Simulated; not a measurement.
## Where the states of ThS lie

```
Th S
1.0
     0.00000    2.86133    2.86133
     2.86133    0.00000    2.86133
     2.86133    2.86133    0.00000
Th S
1 1
Direct
  0.50000 0.50000 0.50000
  0.00000 0.00000 0.00000
```

The cell is the one relaxed in the Materials Project (mp-503), not relaxed further here; entries there can be hypothetical.

Spin–orbit coupling is left out, though it moves levels of the heavy atoms by tenths of an eV or more.

Method: DFT, LDA, all-electron LAPW, scalar-relativistic.

Sampling and basis: a Γ-centred 10×10×10 k mesh, Fermi–Dirac smearing of 0.05 eV, basis error target 0.25 meV/atom, no spin polarisation.

States per eV and cell, averaged over 0.6 eV, from -7.0 to 0.0 eV, with energies (bin centres) from the Fermi level; empty bins are left out. The partial columns, the largest 4 alone, are projections on Löwdin-orthogonalised atomic shells (those that the program's projection atoms carry: the occupied ones and, for some elements, an empty d or f shell; other empty shells have no column), summed over atoms of an element. Weights on diffuse s and p shells depend on that basis and aren't pure angular character.

```tsv
E (eV)	total	S 3p	Th 6d	Th 5f	Th 6p
-6.8	0.25	0.14	0.06	0.00	0.00
-6.2	1.47	0.88	0.31	0.04	0.02
-5.6	2.00	1.30	0.47	0.06	0.04
-5.0	2.56	1.75	0.57	0.09	0.08
-4.4	3.47	2.49	0.55	0.19	0.21
-3.8	0.26	0.20	0.02	0.01	0.02
-2.6	0.15	0.01	0.13	0.01	0.00
-2.0	0.44	0.03	0.35	0.05	0.00
-1.4	0.74	0.04	0.53	0.13	0.00
-0.8	1.19	0.06	0.72	0.33	0.00
-0.2	1.10	0.03	0.59	0.38	0.00
```

Cost: the run behind this (2 atoms in its input) took 19 s of wall time on one thread (processor not recorded). The program was a development build.
